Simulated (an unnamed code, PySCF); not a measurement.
# OP (SMILES O=[P], multiplicity 2): values from several kinds of calculation

**Molecular properties.** Dipole moment: 2.15 D (CAM-B3LYP/def2-TZVPD, PySCF) [1]. Dipole moment: 2.19 D (M06-2X/def2-TZVPD, PySCF) [1]. Dipole moment: 1.76 D (PBE/def2-TZVPD, PySCF) [2]. Dipole moment: 1.82 D (r2SCAN/def2-TZVPD, PySCF) [2]. Dipole moment: 2.09 D (ωB97X/def2-TZVPD, PySCF) [2]. Atomisation energy: 143.3 kcal/mol (CCSD(T)/CBS(cc-pV(Q+d)Z,cc-pV(5+d)Z) + [CCSDT(Q) - CCSD(T)]/cc-pV(Q+d)Z + [CCSDTQ - CCSDT(Q)]/cc-pV(D+d)Z + core + X2C, the unnamed code) [3]. Atomisation energy De: 596.5 kJ/mol (CCSD(T)/CBS(cc-pV(Q+d)Z,cc-pV(5+d)Z), the unnamed code) [4].

[1] gas phase, geometry B3LYP-D3(BJ)/def2-TZVPD. [2] gas phase, geometry PBE0-D3(BJ)/def2-TZVPD. [3] electronic, to ground-state atoms. No spin-orbit coupling. [4] geometry B3LYP-D3(BJ)/def2-TZVP (unnamed code). Frozen core, no spin-orbit coupling.

Read each number with its level of theory.
